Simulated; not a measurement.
With the unnamed program at the PBE level (PAW), TiAlB in the orthorhombic phase (Cmcm; Al on 4c, B on 4c, Ti on 4c) relaxes to a = 3.283 Å, b = 14.681 Å, c = 3.054 Å. Its formation energy from the elements is -0.62 eV/atom, with no fitted shifts.

Electronic character: metallic (no gap).

The start of the workflow was typed in or built on a structure type; neither database checked (COD, Materials Project) lists it. Whether it is the stable phase at ambient conditions was not checked. The cell was relaxed with PBE under the symmetry of its start; whether a distortion lowers the energy is not shown. No spin polarisation was allowed. The references are the lowest solids computed at this level, not always the standard phases.

Potentials: the earlier of the program's two PAW sets.
